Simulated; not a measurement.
Structures of IrAu: which is lowest?

Plane-wave DFT with scalar-relativistic PAW potentials, cutoff 420 eV, Γ-centred meshes chosen by cell and gap, Gaussian smearing with energies taken to zero width. Every cell was relaxed (cell and atoms) in a run of its own, within the symmetry of its start. Functional: PBE.

Relaxed structures (starts from databases or built by putting these elements on another compound's sites):
A. P-6m2, 2 atoms in the computed cell, a = 2.791 Å, c = 4.799 Å; sites (symmetry × multiplicity) Ir -6m2 × 1, Au -6m2 × 1; start: built
B. R-3m, 2 atoms in the computed cell, a = 2.830 Å, c = 13.862 Å; sites (symmetry × multiplicity) Ir -3m × 3, Au -3m × 3; start: built
C. Pm-3m, 2 atoms in the computed cell, a = 3.186 Å; sites (symmetry × multiplicity) Ir m-3m × 1, Au m-3m × 1; start: built
D. Pmma, 4 atoms in the computed cell, a = 4.774 Å, b = 2.759 Å, c = 4.984 Å; sites (symmetry × multiplicity) Ir mm2 × 2, Au mm2 × 2; start: built

Q: Rank them by energy. Could pressure change the order?

A:
```csv
structure,group,E − E(lowest) (meV/atom),V (Å³/atom),gap on mesh (eV)
B,R-3m,0.0,16.02,0.00
A,P-6m2,57,16.19,0.00
D,Pmma,79,16.41,0.00
C,Pm-3m,239,16.17,0.00
```

B is lowest, 57 meV/atom under A. The lowest is also the densest of these, so pressure wouldn't bring one of the others in at first order. Other structures may lie lower than all of these, and vibrations aren't counted.

Spin-orbit coupling is left out, which matters for the bands of heavy elements.

Run times: 4 timed runs behind this (PBE cell relaxation; inputs of 2 to 4 atoms) took 23 s to 5.4 min of wall time each, on one thread of Arm Neoverse V1 (where recorded). Launch command of the longest: `dft run input.yaml --threads 1 --pin off --max-ram 2560MiB --backend cpu --events-out ev --progress --plain --runs-dir out`. Some hosts were shared, and the program was a development build.
